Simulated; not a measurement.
A starting guess for MgO:

```yaml
crystal:
  lattice:
    - [0.00000, 2.11435, 2.11435]
    - [2.11435, 0.00000, 2.11435]
    - [2.11435, 2.11435, 0.00000]
  atoms:
    - { symbol: O, position: [0.00000, 0.00000, 0.00000] }
    - { symbol: Mg, position: [0.50000, 0.50000, 0.50000] }
```

**Question.** What pressure does PBEsol (plane waves, PAW) find here?

**Answer.** -1.6 GPa.

**Question.** Cell and atoms are relaxed under the start's symmetry. What changes?

**Answer.** The volume shrinks by 1.0 % and the energy changes by -1 meV/atom; space group Fm-3m. Structure at the end of this relaxation, on a 10×10×10 k-mesh:
```yaml
crystal:
  lattice:
    - [0.00000, 2.10707, 2.10707]
    - [2.10707, 0.00000, 2.10707]
    - [2.10707, 2.10707, 0.00000]
  atoms:
    - { symbol: O, position: [0.00000, 0.00000, 0.00000] }
    - { symbol: Mg, position: [0.50000, 0.50000, 0.50000] }
```

Symmetry was held in the PBEsol relaxation.

Potentials: the later of the program's two PAW sets.
